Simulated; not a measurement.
A relaxed structure of Te₂Mo. Space group P-3m1 (No. 164). These are PBE (plane waves to 420 eV, PAW, scalar-relativistic) values and carry that method's errors.

```cif
data_Mo2Te4
_chemical_formula_sum 'Te4 Mo2'
_space_group_name_H-M_alt 'P 1'
_space_group_IT_number 1
_cell_length_a 3.38813
_cell_length_b 3.38813
_cell_length_c 15.70454
_cell_angle_alpha 90.000
_cell_angle_beta 90.000
_cell_angle_gamma 120.000
loop_
_space_group_symop_operation_xyz
  'x, y, z'
loop_
_atom_site_label
_atom_site_type_symbol
_atom_site_fract_x
_atom_site_fract_y
_atom_site_fract_z
_atom_site_occupancy
Te1 Te 0.33333 0.66667 0.42431 1
Mo1 Mo 0.66667 0.33333 0.94035 1
Te2 Te 0.33333 0.66667 0.81511 1
Te3 Te 0.66667 0.33333 0.18489 1
Te4 Te 0.66667 0.33333 0.57569 1
Mo2 Mo 0.33333 0.66667 0.05965 1
```

For Te2Mo, the volume per atom is 26.02 Å³ and the shortest distances is Mo–Mo 2.71 Å; Mo–Te 2.77 Å; Te–Te 3.08 Å. The k-mesh is 16×16×3.

No spin polarisation in the result.

The run could not lose the symmetry of its start.

It was reached from a disturbed copy of a P6₃/mmc (No. 194) cell (AFLOW prototype AB2_hP6_194_c_f (C7, as in MoS2)), against which it lies +0.55 eV/atom.

The first start was generated by placing the elements on the sites of a structure type. Materials Project lists a structure of Te2Mo in the same space group, P-3m1 (No. 164); the sites were not compared with it, nor with measured phases. Known forms of Te2Mo include space group No. 194.
